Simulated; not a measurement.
With PBE in a plane-wave PAW code, ZrFe2 in the cubic Laves (MgCu2 type) structure (Fd-3m) relaxes to a = 7.029 Å. Its formation energy from the elements is -29 kJ/mol of atoms, with no fitted shifts.

Electronic character: metallic (no gap). The magnetic state found is ferrimagnetic. The net moment is 1.02 μB per atom.

An equation-of-state fit gives a bulk modulus of 151 GPa. The elastic constants imply a Debye temperature near 411 K. Bader charges are Zr +1.24, Fe -0.62 e.

The workflow started from a Materials Project entry (that database holds measured and hypothetical structures alike); the Crystallography Open Database files this formula in space group No. 227, but the cells were not matched. Whether it is the stable phase at ambient conditions was not checked. The cell was relaxed with PBE under the symmetry of its start, as lowered by the spin order; whether a distortion lowers the energy is not shown. The final state is ferrimagnetic, chosen from 5 collinear starts compared on coarse meshes (ties went to the first, and starts can fall back to one state), not a proven ground state. As this level gives no gap, shear constants depend on the k-mesh and smearing (Fermi–Dirac, 0.1 eV here). The references are the lowest solids computed at this level, not always the standard phases. Spin–orbit coupling is left out wherever it is not named.

Potentials: the later of the program's two PAW sets.
